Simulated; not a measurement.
Problem. InPd$_{3}$N (anti-perovskite, Pm-3m) is relaxed with the unnamed program at the r²SCAN level (PAW). What lattice parameters of the conventional cell result?

Solution. a = 4.179 Å.

Problem. Is it a metal or does it have a gap at this level?

Solution. No gap at this level.

The start of the workflow was typed in or built on a structure type; neither database checked (COD, Materials Project) lists it. Whether it is the stable phase at ambient conditions was not checked. Symmetry was held in the r²SCAN relaxation; its stability against distortions is not shown here. No spin polarisation was allowed. Spin–orbit coupling is left out wherever it is not named.

Potentials: the earlier of the program's two PAW sets. The files were generated under PBE; for other functionals the program regenerates the frozen cores, and for LDA and PBEsol the local potential too.
